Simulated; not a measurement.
ZnO (rock salt, space group No. 225), a = b = c = 4.2675 Å, α = β = γ = 90.00°; the cell used has 2 atoms.

Relaxed with r²SCAN.

Task: Which orbitals make up the states near the band edges at the r²SCAN level (PAW)?

Result: Top 1 eV of the valence band: O 2p 76 %, Zn 3d 21 %. Bottom 1 eV of the conduction band: Zn 4s 56 %, O 2s 30 %, O 2p 13 %. Projections are on Löwdin-orthogonalised atomic valence shells; empty p or d shells of many metals are not among them.

Task: Tabulate the density of states.

Result: States/eV per cell of 2 atoms, in 0.25 eV bins, energy from the valence-band maximum.

```
E (eV)  total  Zn 3d  O 2p  Zn 4s
------  -----  -----  ----  -----
-7.56    0.00   0.00  0.00   0.00
-7.31    0.22   0.07  0.11   0.04
-7.06    0.50   0.17  0.24   0.09
-6.81    0.91   0.35  0.42   0.14
-6.56    1.70   0.72  0.75   0.21
-6.31    1.96   0.89  0.87   0.19
-6.06    1.40   0.70  0.59   0.08
-5.81    6.38   4.36  1.92   0.03
-5.56    5.65   4.37  1.23   0.01
-5.31    3.24   2.81  0.41   0.01
-5.06    1.69   1.53  0.15   0.00
-4.81    3.44   3.35  0.09   0.00
-4.56   11.93  11.74  0.13   0.00
-4.31    0.96   0.90  0.03   0.00
-4.06    0.30   0.23  0.06   0.00
-3.81    1.34   0.84  0.41   0.07
-3.56    3.95   2.29  1.25   0.32
-3.31    1.65   0.78  0.62   0.16
-3.06    1.28   0.42  0.71   0.09
-2.81    1.17   0.30  0.77   0.05
-2.56    1.06   0.25  0.74   0.03
-2.31    1.13   0.25  0.82   0.02
-2.06    1.32   0.28  0.96   0.03
-1.81    1.49   0.30  1.11   0.03
-1.56    1.64   0.30  1.28   0.02
-1.31    1.54   0.29  1.19   0.02
-1.06    1.40   0.28  1.07   0.01
-0.81    1.35   0.28  1.03   0.01
-0.56    1.36   0.29  1.04   0.00
-0.31    1.35   0.29  1.04   0.00
-0.06    0.67   0.15  0.52   0.00
0.19     0.00   0.00  0.00   0.00
0.44     0.00   0.00  0.00   0.00
0.69     0.00   0.00  0.00   0.00
0.94     0.00   0.00  0.00   0.00
1.19     0.00   0.00  0.00   0.00
1.44     0.00   0.00  0.00   0.00
1.69     0.00   0.00  0.00   0.00
1.94     0.01   0.00  0.00   0.01
2.19     0.01   0.00  0.00   0.01
2.44     0.02   0.00  0.00   0.01
2.69     0.03   0.00  0.01   0.01
2.94     0.03   0.00  0.01   0.02
3.19     0.04   0.00  0.01   0.02
3.44     0.05   0.00  0.01   0.03
3.69     0.06   0.00  0.02   0.03
3.94     0.07   0.00  0.02   0.04
4.19     0.08   0.00  0.02   0.04
4.44     0.10   0.00  0.03   0.05
4.69     0.11   0.00  0.03   0.06
4.94     0.13   0.00  0.04   0.07
5.19     0.19   0.00  0.04   0.12
5.44     0.28   0.00  0.05   0.18
5.69     0.36   0.00  0.07   0.24
5.94     0.50   0.00  0.09   0.32
6.19     0.63   0.00  0.11   0.39
6.44     0.67   0.00  0.11   0.38
```

Space group Fm-3m (rock salt). This is a known high-pressure phase of the composition, computed here at zero pressure and temperature. The cell was relaxed with r²SCAN under the symmetry of its start; its stability against distortions is not shown here. The volume moved by -21 % from the start of the relaxation.

Potentials: the later of the program's two PAW sets.
